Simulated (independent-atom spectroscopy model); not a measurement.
**X-ray reflectivity of CdTe / PbS / Si**

Calculated: specular X-ray reflectivity by Parratt recursion with Névot-Croce roughness and Henke factors; no beam divergence or background; θ is the grazing angle of incidence, not 2θ. Photon energy 17479.3 eV; layers from the top.

| layer | density (g/cm³) | thickness (nm) | roughness of its top (nm) |
| --- | --- | --- | --- |
| CdTe | 5.04 | 17.5 | 0.75 |
| PbS | 6.83 | 6.03 | 0.88 |
| Si | 2.33 | substrate | 0.63 |

| θ (°) | log₁₀ R |
| --- | --- |
| 0.07 | -0.02 |
| 0.09 | -0.02 |
| 0.11 | -0.04 |
| 0.13 | -0.09 |
| 0.15 | -0.53 |
| 0.17 | -1.21 |
| 0.19 | -0.90 |
| 0.21 | -1.53 |
| 0.23 | -2.74 |
| 0.25 | -1.74 |
| 0.27 | -1.86 |
| 0.29 | -2.66 |
| 0.31 | -3.22 |
| 0.33 | -2.58 |
| 0.35 | -2.78 |
| 0.37 | -3.69 |
| 0.39 | -3.24 |
| 0.41 | -2.98 |
| 0.43 | -3.30 |
| 0.45 | -5.13 |
| 0.47 | -3.65 |
| 0.49 | -3.30 |
| 0.51 | -3.49 |
| 0.53 | -4.37 |
| 0.55 | -4.55 |
| 0.57 | -3.87 |
| 0.59 | -3.92 |
| 0.61 | -4.54 |
| 0.63 | -5.78 |
| 0.65 | -4.52 |
| 0.67 | -4.47 |
| 0.69 | -5.02 |
| 0.71 | -6.24 |
| 0.73 | -4.92 |
| 0.75 | -4.80 |
| 0.77 | -5.22 |
| 0.79 | -6.73 |
| 0.81 | -5.41 |
| 0.83 | -5.16 |
| 0.85 | -5.40 |

The reflectivity stays below one half from 0.15° on. Away from its ends the grid shows 9 minima deeper than 0.02 in log₁₀ R, and log₁₀ R is -5.4 at 0.85°.
